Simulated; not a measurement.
A starting guess for NbB₂:

```yaml
crystal:
  lattice:
    - [-1.43920, 1.43920, 3.52250]
    - [1.43920, -1.43920, 3.52250]
    - [1.43920, 1.43920, -3.52250]
  atoms:
    - { symbol: Nb, position: [0.00000, 0.00000, 0.00000] }
    - { symbol: B, position: [0.33530, 0.33530, 0.00000] }
    - { symbol: B, position: [0.66470, 0.66470, 0.00000] }
```

What pressure and largest force component does DFT-PBE with PAW potentials find here?

21.2 GPa and 1.02 eV/Å.

Cell and atoms are relaxed under the start's symmetry. What changes?

The volume grows by 12.0 % and the energy changes by -656 meV/atom; space group I4/mmm. Structure at the end of this first relaxation, on a 12×12×12 k-mesh:
```yaml
crystal:
  lattice:
    - [-1.63201, 1.63201, 3.06942]
    - [1.63201, -1.63201, 3.06942]
    - [1.63201, 1.63201, -3.06942]
  atoms:
    - { symbol: Nb, position: [0.00000, 0.00000, 0.00000] }
    - { symbol: B, position: [0.37022, 0.37022, 0.00000] }
    - { symbol: B, position: [0.62978, 0.62978, 0.00000] }
```

A made-up cell: these elements were put on the sites of a structure type; neither database checked (COD, Materials Project) lists it. COD files the formula under space group No. 191, so this cell is another polymorph or a model. Whether it is the stable phase at ambient conditions was not checked. The cell was relaxed with PBE under the symmetry of its start; whether a distortion lowers the energy is not shown. No spin polarisation was allowed.

Potentials: the earlier of the program's two PAW sets.
